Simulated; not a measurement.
CH3SH on a (101) slab of Sn (I4/mmm (No. 139)), 3 planes, outer planes Sn (top) and Sn (bottom), 1 a cell of 39.1 Å², relaxed and still whole (its atoms last):

```yaml
crystal:
  lattice:
    - [6.51328, 0.00000, 0.00000]
    - [-3.25664, 6.01076, 0.00000]
    - [0.00000, 0.00000, 26.60126]
  atoms:
    - { symbol: Sn, position: [0.14677, 0.29355, 0.30074] }
    - { symbol: Sn, position: [0.14677, 0.79355, 0.30074] }
    - { symbol: Sn, position: [0.64677, 0.29355, 0.30074] }
    - { symbol: Sn, position: [0.64677, 0.79355, 0.30074] }
    - { symbol: Sn, position: [0.30781, 0.61650, 0.39544] }
    - { symbol: Sn, position: [0.31025, 0.11416, 0.39558] }
    - { symbol: Sn, position: [0.80673, 0.61538, 0.39614] }
    - { symbol: Sn, position: [0.80564, 0.11452, 0.39579] }
    - { symbol: Sn, position: [0.46731, 0.93481, 0.49232] }
    - { symbol: Sn, position: [0.46675, 0.43158, 0.49071] }
    - { symbol: Sn, position: [0.96720, 0.93437, 0.49080] }
    - { symbol: Sn, position: [0.97146, 0.43866, 0.49060] }
    - { symbol: C, position: [0.75659, 0.09892, 0.62839] }
    - { symbol: S, position: [0.51039, 0.82662, 0.61498] }
    - { symbol: H, position: [0.84364, 0.18267, 0.59344] }
    - { symbol: H, position: [0.68357, 0.19593, 0.64656] }
    - { symbol: H, position: [0.88115, 0.08499, 0.65382] }
    - { symbol: H, position: [0.63236, 0.74190, 0.58996] }
```

Method: DFT PBE+D3(BJ), scalar-relativistic, plane waves, PAW. Plane waves to 420 eV, a k mesh through Γ of 3×3×1 on the computed 18-atom cell and Gaussian smearing (0.10 eV); no spin polarisation. A dipole correction removes the field between periodic images along c.

It binds with 0.39 eV a molecule against the clean slab and the free molecule (no zero-point or thermal terms); its shortest contact is H–Sn 3.14 Å. Take first-order desorption with no barrier to adsorption, no reaction on the face and an assumed prefactor of 10^13 s⁻¹.

Task: How long does a molecule stay at 300 K?

Result: τ = ν⁻¹·exp(E/k_BT) with k_BT = 0.0259 eV: E/k_BT = 15.1, so τ ≈ 4×10^-7 s. At about one hit a site a second (10⁻⁶ mbar) the coverage is near τ × 1 s⁻¹, so a layer needs roughly 3×10^0 mbar.

Task: Where does its peak lie in a desorption experiment heated at 5 K/s?

Result: The peak obeys E/(k_B·T_p²) = (ν/β)·exp(−E/k_BT_p). Solving gives T_p ≈ 151 K (E/k_BT_p = 29.9). An error of 0.1 eV in E moves it by about 39 K, and larger molecules have larger prefactors, which lowers it.

Task: Is this physisorption or chemisorption?

Result: The tightest contact, S–Sn 3.39 Å, is 1.39 times the sum of covalent radii, and deformation and lateral interaction add up to -0.03 eV; about 0.01 e cross the plane between them. This is physisorption.

The reference crystal is a form of Sn, which isn't its usual structure.

Wall-clock times, where recorded: PBE+D3(BJ) cell relaxation, 2.8 s; PBE+D3(BJ) single point (3 runs, 6 to 18 atoms), 3.1 to 18 s each; PBE+D3(BJ) relaxation (5 runs, 6 to 18 atoms), 10 s to 13 min each. They ran on 4 threads of various AMD EPYC and Arm Neoverse processors. Launch command of the longest: `dft run input.yaml --threads 4 --pin off --max-ram 10240MiB --backend cpu --events-out ev --progress --plain --runs-dir out`. This isn't a like-for-like benchmark. The hosts were shared with other jobs. The program was a development build.
